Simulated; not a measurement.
TiSiAg2O5: ¹⁷O NMR of the central transition

Cell: a Materials Project structure (computed, not necessarily an observed phase).

Space group P4/nmm:1 (No. 129); a = 6.5591, c = 5.5276 Å.

| site | Wyckoff | site symmetry | x | y | z |
| --- | --- | --- | --- | --- | --- |
| Ti | 2c | 4mm | 0.0000 | 0.5000 | 0.9369 |
| Si | 2a | -4m2 | 0.5000 | 0.5000 | 0.0000 |
| Ag | 4e | ..2/m | 0.2500 | 0.2500 | 0.5000 |
| O9 | 8i | .m. | 0.2925 | 0.5000 | 0.8317 |
| O17 | 2c | 4mm | 0.0000 | 0.5000 | 0.2466 |

One atom of each set is listed.

All values are calculated (DFT, r2SCAN, plane waves and PAW, scalar-relativistic, 500 eV cutoff, Γ-centred 3×3×4 k-points, Fermi–Dirac smearing 0.02 eV), not measured.

¹⁷O has I = 5/2 and Q = -25.58 mb (Pyykkö 2018); at 14.1 T its Larmor frequency is ν₀ = 81.4 MHz. Only the quadrupole interaction is simulated: positions count from each site's isotropic chemical shift, and J coupling is left out, as are shift anisotropy and dipolar coupling, which fast spinning averages.

Q: Give C_Q, η, the quadrupolar product P_Q = |C_Q|(1 + η²/3)^½, the second-order isotropic shift and the breadth of the pattern (fast magic-angle spinning) for each O site.

A: 

```json
{"site": "O9", "first shell": "1 Si at 1.65 Å, 1 Ti at 2.00 Å, angle 129°; also 2 Ag at 2.48 Å", "C_Q (MHz)": "-3.25", "η": "0.86", "P_Q (MHz)": "3.63", "δ_QIS (ppm)": "-11.9", "breadth (kHz)": "2.18"}
{"site": "O17", "first shell": "1 Ti at 1.71 Å; also 4 Ag at 2.71 Å", "C_Q (MHz)": "0.375", "η": "0.00", "P_Q (MHz)": "0.375", "δ_QIS (ppm)": "-0.127", "breadth (kHz)": "0.0222"}
```

δ_QIS = −(ν_Q²/30ν₀²)[I(I+1) − 3/4](1 + η²/3) × 10⁶ ppm with ν_Q = 3|C_Q|/[2I(2I−1)]; it falls as 1/B₀² in ppm, and the breadth as 1/B₀ in kHz.

An axis of threefold or higher order runs through O17, so V_zz lies along it and η is zero.

At this cell the r2SCAN pressure is -5 GPa, so with r2SCAN the cell would shrink if it were relaxed. The entry's cell may itself be off. The largest force is 0.5 eV/Å, so the atoms aren't at the calculated equilibrium and relaxing them would move these values.

Hardware: 1 thread of Arm Neoverse V2 (aarch64; 8 cores open to the job, memory cap 2.5 GiB, no GPU), a shared host with a load of 0.1 a core. Wall time 41 s, CPU time 41 s, peak memory 1.1 GiB.
